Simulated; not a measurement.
# Data sheet: ZrN (DFT)

ZrN:
```yaml
crystal:
  lattice:
    - [3.16345, 0.00000, 0.00000]
    - [-1.58173, 2.73963, 0.00000]
    - [0.00000, 0.00000, 5.43907]
  atoms:
    - { symbol: Zr, position: [0.33333, 0.66667, 0.25000] }
    - { symbol: Zr, position: [0.66667, 0.33333, 0.75000] }
    - { symbol: N, position: [0.00000, 0.00000, 0.00000] }
    - { symbol: N, position: [0.00000, 0.00000, 0.50000] }
```

Space group P6_3/mmc (No. 194), NiAs type; conventional cell a = 3.163 Å, b = 3.163 Å, c = 5.439 Å, α = 90.00°, β = 90.00°, γ = 120.00°.

Method: DFT-PBEsol with PAW potentials. Structure relaxed to zero pressure with the same functional. Other levels are named where they apply.

Cell and energy:

```yaml
volume_per_atom: 11.78 Å³
density: 7.41 g/cm³
Formation energy from the elements (no fitted shifts): -1.88 eV/atom
```

Electronic structure:

```yaml
electronic_character: metallic (no gap)
Density of states at the Fermi level: 0.26 states/eV per atom (mean over ±0.08 eV)
Gap with spin–orbit coupling: none (metallic)
```

Mechanics:

```yaml
Bulk modulus (Birch–Murnaghan fit): 264 GPa
Pressure derivative B′: 4.2
Elastic constants (relaxed ions, GPa): C11 = 505, C12 = 149, C13 = 132, C33 = 546, C44 = 128
mechanical_stability: stable (all eigenvalues of C positive)
hill_bulk_and_shear_moduli: 264 and 160 GPa
Young's modulus: 399 GPa
Poisson's ratio: 0.25
debye_temperature_from_the_elastic_constants: 675 K
```

Charges:

```yaml
bader_charges: Zr +1.79, N -1.79 e
```

The workflow started from a Materials Project entry (that database holds measured and hypothetical structures alike); the Crystallography Open Database copy checked does not list it. It is not the phase usual at ambient conditions (space group No. 225). Symmetry was held in the PBEsol relaxation; whether a distortion lowers the energy is not shown. No spin polarisation was allowed. As this level gives no gap, shear constants depend on the k-mesh and smearing (Fermi–Dirac, 0.1 eV here). The references are the lowest solids computed at this level, not always the standard phases (solids in place of the gases). Scalar-relativistic: spin–orbit coupling is off unless named, which matters more the heavier the elements.

Potentials: the later of the program's two PAW sets.
